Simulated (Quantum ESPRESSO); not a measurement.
```
CELL_PARAMETERS angstrom
      4.56737     0.00000     0.00000
     -2.28368     3.95546     0.00000
      0.00000     0.00000     2.82624
ATOMIC_POSITIONS crystal
  Ti 0.00000 0.00000 0.00000
  Ti 0.33333 0.66667 0.50000
  Ti 0.66667 0.33333 0.50000
```
Geometry: a computed entry of the Materials Project; it was not checked against measured cells. It is Ti in P6/mmm; whether this form has been observed was not checked. Stability against distortions was not tested. The run has no spin polarisation.

With PBE (a modified build of Quantum ESPRESSO; gradients by PAW reconstruction on its ground state; JTH PAW datasets, 20 Ha):

```json
[
 {"quantity": "Vzz Ti1 (a.u.)", "PBE": "-0.164"}
]
```

Cores are frozen. Ti had no test against all-electron runs. This crystal comes out metallic or nearly gapless here; its field gradients are sensitive to mesh and smearing.

**Question.** What does the LDA, on its own JTH datasets and the same geometry, give?

**Answer.** 
```
quantity           LDA  LDA − PBE
--------------  ------  ---------
Vzz Ti1 (a.u.)  -0.183     -0.020
```
